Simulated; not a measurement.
Consider the following.

GeTe:
```yaml
crystal:
  lattice:
    - [0.00000, 3.00770, 3.00770]
    - [3.00770, 0.00000, 3.00770]
    - [3.00770, 3.00770, 0.00000]
  atoms:
    - { symbol: Ge, position: [0.00000, 0.00000, 0.00000] }
    - { symbol: Te, position: [0.50000, 0.50000, 0.50000] }
```

This is the PBE-relaxed structure.

All from the unnamed program at the PBE level (PAW), unless another level is named. Predict the hole effective mass.

0.023, 0.023, 0.36 mₑ (principal values).

Next, the valence-band maximum?

at L.

Predict the weight of the conduction-edge state by species (Voronoi cells).

Ge 80 %, Te 20 %.

Give the weight of the valence-edge state by species (Voronoi cells).

Te 59 %, Ge 41 %.

Space group Fm-3m (rock salt). This is a known high-temperature phase of the composition, computed here at zero pressure and temperature. Symmetry was held in the PBE relaxation; whether a distortion lowers the energy is not shown. Scalar-relativistic: spin–orbit coupling is off unless named, which matters more the heavier the elements.

Potentials: the later of the program's two PAW sets.

Edges and masses are those of Kohn–Sham bands, whose gap is no quasiparticle gap.
